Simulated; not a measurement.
## LuTe₂ (fluorite structure)

Computed with an electronic-structure code (plane waves, PAW, 420 eV cutoff): PBE, scalar-relativistic, no spin polarisation, 8×8×8 k-mesh, Gaussian smearing of 0.05 eV. The datasets are the program's generated set soft_2.

```yaml
crystal:
  lattice:
    - [0.00000, 3.65593, 3.65593]
    - [3.65593, 0.00000, 3.65593]
    - [3.65593, 3.65593, 0.00000]
  atoms:
    - { symbol: Lu, position: [0.00000, 0.00000, 0.00000] }
    - { symbol: Te, position: [0.25000, 0.25000, 0.25000] }
    - { symbol: Te, position: [0.75000, 0.75000, 0.75000] }
```

The structure was built from a prototype; whether the compound forms in it isn't claimed.

The cell above was scaled in volume, its shape and atoms being fixed by the lattice's symmetry. Energies are counted from the cell above.

```tsv
V (Å³/atom)	ΔE (meV/atom)	P (GPa)
30.78	16.6	3.1
31.27	8.5	2.2
31.92	2.0	1.0
32.58	0.0	0.0
33.23	2.0	-0.9
33.88	7.6	-1.8
34.86	22.0	-2.9
35.83	42.8	-3.9
```

Task: What do the points give for the equilibrium volume, the bulk modulus and its pressure derivative (third-order Birch–Murnaghan)?

Result: V0 = 32.57 Å³/atom, B0 = 49 GPa, B0′ = 4.2.

B0·V0 = 49.4 GPa × 32.57 Å³ = 10.05 eV/atom sets the scale: near the minimum ΔE ≈ ½ B0 V0 x², with x = V/V0 − 1, and a pressure of 0.5 GPa squeezes the volume by about 1 %. At the ends of the curve: x = −5.5 % predicts 15.1 meV/atom and the run gives 16.6; x = +10.0 % predicts 50.5 meV/atom and the run gives 42.8. The curve is steeper than the parabola on the compressed side and flatter on the expanded side: the bulk modulus rises with pressure.

These numbers lack spin–orbit coupling. The cell is a metal with an odd number of electrons, and spin polarisation wasn't tried.

Cost: 8 of the runs behind this (PBE single point; inputs of 3 atoms) needed 2.2 to 17 s of wall time each (median 2.8 s), on 2 threads of Intel Xeon Platinum 8488C (Sapphire Rapids). Launch command: `dft run input.yaml --threads 2 --pin off --max-ram 2662MiB --backend cpu --events-out ev --progress --plain --runs-dir out`. The hosts were shared, and the program was a development build.
